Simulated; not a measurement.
**A decomposition energy, worked out: MgTlSe**

The calculation used DFT PBE, scalar-relativistic, plane waves, PAW. All cells share a 420 eV cutoff and Γ-centred k meshes spaced at most about 0.3 Å⁻¹ (about 0.25 or finer for metals, 2π included). No spin polarisation.

The zero of energy is the elements' standard structures at the same level; no fitted shifts are applied.

Temperature and zero-point effects are left out. Spin–orbit coupling, which can matter for Tl, is left out. In MgTlSe P4/mmm an odd number of electrons in the primitive cell allows no gap without spin; a larger cell or a magnetic state could open one. The reference form of Se is held partly by dispersion forces, which this level lacks.

A trial structure of MgTlSe (reached from: MgNiH type (P4/mmm); relaxed: space group P4/mmm (No. 123), a = 3.696 Å, c = 6.699 Å) has a formation energy of -0.526 eV/atom. At its composition the lowest mixture among the elements and 7 reference phases computed alike (others may be missing) consists of these:

```
        phase             source  ΔE_f (eV/atom)
   Tl (solid)            element          -0.001
MgSe (P6_3mc)  Materials Project          -1.261
```

The lowest database cell of Tl (-0.001) lies slightly below the reference, hence the non-zero entry.

**Question.** Write the balanced decomposition and find its energy per atom, per formula unit and per mole of formula units.

**Answer.** Balancing Mg, Tl and Se gives MgTlSe → Tl + MgSe. The left side holds 3 atoms, and the products take 1/3 (Tl) and 2/3 (MgSe) of them. The mixture therefore lies at 1/3 × (-0.001) + 2/3 × (-1.261) = -0.841 eV/atom. The reaction energy is -0.841 − (-0.526) = -0.315 eV/atom. Times 3 atoms that is -0.945 eV per MgTlSe, and times 96.485 it is -91 kJ per mole of MgTlSe. Decomposition is downhill, so the trial structure is unstable against this mixture.
